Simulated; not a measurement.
A starting guess for Pd:

```yaml
crystal:
  lattice:
    - [0.00000, 1.94500, 1.94500]
    - [1.94500, 0.00000, 1.94500]
    - [1.94500, 1.94500, 0.00000]
  atoms:
    - { symbol: Pd, position: [0.00000, 0.00000, 0.00000] }
```

Question: What pressure does DFT-LDA with PAW potentials find here?

Answer: -7.9 GPa.

Question: Cell and atoms are relaxed under the start's symmetry. What changes?

Answer: The volume shrinks by 3.8 % and the energy changes by -15 meV/atom; space group Fm-3m. Structure at the end of this relaxation, on a 14×14×14 k-mesh:
```yaml
crystal:
  lattice:
    - [0.00000, 1.91996, 1.91996]
    - [1.91996, 0.00000, 1.91996]
    - [1.91996, 1.91996, 0.00000]
  atoms:
    - { symbol: Pd, position: [0.00000, 0.00000, 0.00000] }
```

The cell was relaxed with LDA under the symmetry of its start. The run is not spin-polarised.

Potentials: the earlier of the program's two PAW sets. The files were generated under PBE; for other functionals the program regenerates the frozen cores, and for LDA and PBEsol the local potential too.
